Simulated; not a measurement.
Cs3Bi:
```
Cs3Bi
1.0
    0.00000     4.75413     4.75413
    4.75413     0.00000     4.75413
    4.75413     4.75413     0.00000
Cs Bi
3 1
Cartesian
  2.37707   2.37707   2.37707
  7.13120   7.13120   7.13120
  4.75413   4.75413   4.75413
  0.00000   0.00000   0.00000
```

Relaxed with PBE. Special points in fractions of this cell's reciprocal vectors: Γ (0.000, 0.000, 0.000); X (0.500, 0.000, 0.500); U (0.625, 0.250, 0.625); K (0.375, 0.375, 0.750); L (0.500, 0.500, 0.500); W (0.500, 0.250, 0.750).

**Question.** List the band energies nearest the valence-band maximum at these points for PBE (plane waves, PAW).

**Answer.** In eV from the valence-band maximum; about four levels below and three above (degenerate sets whole), none deeper than 8.9 eV; points with the same levels are listed once.

| k | below | above |
|---|---|---|
| Γ | -8.87 -0.34 -0.34 -0.34 | 0.21 1.24 1.24 |
| X | -8.60 -0.82 0.00 0.00 | 1.14 1.32 2.50 |
| U | -8.60 -0.65 -0.34 -0.17 | 1.46 1.65 2.41 |
| L | -8.62 -0.82 -0.40 -0.40 | 2.20 2.38 2.50 2.50 |
| W | -8.59 -0.51 -0.51 -0.17 | 1.47 2.06 2.06 |

Space group Fm-3m. The workflow started from a Materials Project entry (that database holds measured and hypothetical structures alike); the Crystallography Open Database copy checked does not list it. With Cs and Bi taken as one species the cell has the higher symmetry Im-3m, so it may be an ordered model of a mixed-site phase. Whether it is the stable phase at ambient conditions was not checked. Symmetry was held in the PBE relaxation; whether a distortion lowers the energy is not shown. Spin–orbit coupling is left out wherever it is not named.

Potentials: the later of the program's two PAW sets.
